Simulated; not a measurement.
Starting cell, HgS (cinnabar type, space group P3_221):

```xyz
6
Lattice="4.1387 0.0000 0.0000 -2.0693 3.5842 0.0000 0.0000 0.0000 9.4079" Properties=species:S:1:pos:R:3 pbc="T T T"
Hg     2.9388     0.0000     6.2719
Hg    -1.4694     2.5451     3.1360
Hg     0.5999     1.0391     0.0000
S      2.0687     0.0000     1.5680
S     -1.0344     1.7916     7.8399
S      1.0350     1.7926     4.7039
```

In this cell atom 5 (S, nearest neighbour Hg at 2.387 Å; its periodic images, 4.1 Å or more away, move with it) is moved by s along Cartesian [110], unit vector (0.707, 0.707, 0.000); all other atoms and the cell stay fixed.

These are PBEsol (plane waves to 420 eV, PAW, scalar-relativistic) values and carry that method's errors. k mesh 8×8×3 (Γ-centred), Fermi-Dirac smearing 0.05 eV. Energies are smeared free energies. HgS was relaxed with its symmetry unable to fall. Spin-orbit coupling is left out, though Hg is heavy. The zero of ΔE is the undisplaced structure.

Task: Predict the ΔE (meV/cell) at s (Å) = -0.240, -0.144, -0.096, -0.048, 0.048, 0.144, 0.192, 0.240.

Result: 
| s (Å) | ΔE (meV/cell) |
|---|---|
| -0.240 | 119.3 |
| -0.144 | 41.2 |
| -0.096 | 17.9 |
| -0.048 | 4.4 |
| 0.048 | 4.2 |
| 0.144 | 35.9 |
| 0.192 | 62.2 |
| 0.240 | 94.8 |

(For displaced atoms, the force is minus the slope of the energy, and its curvature is a force constant, which sets phonon frequencies.)
